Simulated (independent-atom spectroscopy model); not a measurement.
Calculated by the mixture rule from the Elam, Ravel and Sieber tables (narrow beam). Densities come from database cells, mostly DFT-relaxed, and some compounds are hypothetical. Photon energy 300 keV.

Q: Order these materials by narrow-beam half-value layer (mm), smallest first.
A. NaTh₂P₃O₁₂ (5.263 g/cm³)
B. ThBC (9.289 g/cm³)
C. CeTh₃O₈ (9.304 g/cm³)
D. ThCo₂P₂ (9.323 g/cm³)
E. ThB₂Pt₂C (13.474 g/cm³)
F. Th₂Co₁₇ (9.994 g/cm³)

A: E (1.30), B (1.63), C (1.86), D (2.28), F (3.00), A (3.88).
